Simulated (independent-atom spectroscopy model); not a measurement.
Simulated: specular X-ray reflectivity by Parratt recursion with Névot-Croce roughness and Henke factors; no beam divergence or background; θ is the grazing angle of incidence, not 2θ. Photon energy 6930.3 eV (λ = 1.7890 Å).

Q: A film of InSb lies on Si (density 2.33 g/cm³, roughness 0.33 nm). What thickness, density and surface roughness give this curve?

(θ (°), log₁₀ R): (0.100, -0.04), (0.150, -0.06), (0.200, -0.08), (0.250, -0.12), (0.300, -0.20), (0.350, -0.43), (0.400, -1.14), (0.450, -1.18), (0.500, -1.55), (0.550, -2.08), (0.600, -1.84), (0.650, -2.02), (0.700, -2.63), (0.750, -2.50), (0.800, -2.36), (0.850, -2.69), (0.900, -3.22), (0.950, -2.86), (1.000, -2.80), (1.050, -3.19), (1.100, -3.61), (1.150, -3.20), (1.200, -3.17), (1.250, -3.59), (1.300, -3.94), (1.350, -3.51), (1.400, -3.48), (1.450, -3.91), (1.500, -4.25), (1.550, -3.79), (1.600, -3.76), (1.650, -4.18), (1.700, -4.55), (1.750, -4.07), (1.800, -4.01), (1.850, -4.42), (1.900, -4.83), (1.950, -4.33), (2.000, -4.25), (2.050, -4.63)

A: The curve was made with thickness 24.9 nm, density 5.01 g/cm³ and roughness 0.35 nm. In a fit the fringe spacing fixes the thickness, the fringe contrast, and the critical angle where the film's is the higher one, the density, and the decay at high angle the roughness. Three successive clear minima on this grid, from 1.5° to 1.9°, give λ/(2Δsin θ) ≈ 26 nm without a refraction correction.
